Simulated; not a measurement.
**ZrHg, one cell by several methods**

```yaml
crystal:
  lattice:
    - [3.14700, 0.00000, 0.00000]
    - [0.00000, 3.14700, 0.00000]
    - [0.00000, 0.00000, 4.17000]
  atoms:
    - { symbol: Zr, position: [0.50000, 0.50000, 0.50000] }
    - { symbol: Hg, position: [0.00000, 0.00000, 0.04796] }
```

Atoms are numbered in the order listed.

The cell is COD entry 1522699, as deposited and not checked against the literature; nothing was relaxed. The listed cell was then made from it by scaling, straining or moving an atom.

No spin–orbit coupling, which matters for the heavy atoms here.

Methods: DFT, PBE, PAW with the program's default frozen-core files, scalar-relativistic; DFT, PBE, all-electron PAW with datasets made for the crystal, scalar-relativistic; DFT, PBE, all-electron LAPW, scalar-relativistic.

For PAW: a Γ-centred 13×13×10 k mesh, Fermi–Dirac smearing of 0.05 eV, cutoff 420 eV, no spin polarisation. The crystal-made all-electron datasets (AE datasets) take a cutoff of 260 eV at this cell. LAPW targets a basis error of 0.5 meV/atom. The runs share mesh, smearing and spin set-up. Plane-wave (PAW) pressures include the program's estimate of the Pulay term.

Stress and pressure are positive in compression.

The change that made this cell: atom 2 (Hg) moved by (0.0000, 0.0000, 0.2000) Å.

Spin–orbit coupling is left out, which moves gradients at and beside heavy atoms by some per cent and at worst by a factor of two.

In a metal, gradients converge slowly with the k mesh: the values move by tens of per cent from one mesh to another, at times in sign, so only the comparison on one mesh counts.

```csv
quantity,PAW,AE datasets,LAPW
pressure (GPa),6.54,6.55,6.55
stress xx (GPa),6.59,6.60,6.60
stress zz (GPa),6.44,6.45,6.45
"force on Zr1, z (eV/Å)",1.216,1.217,1.216
"force on Hg2, z (eV/Å)",-1.216,-1.217,-1.217
field gradient Vzz at Zr1 (10²¹ V/m²),4.27,4.31,–
field gradient Vzz at Hg2 (10²¹ V/m²),-22.42,-22.31,–
```

PAW's pressure differs from the LAPW value by about 0.01 GPa or less. Datasets made for the crystal and LAPW share parts of one code, so their agreement isn't an independent check.

Timing: 3 timed runs behind this (inputs of 2 atoms) took 9.9 to 73 s of wall time each, on one thread (processor not recorded). The program was a development build.
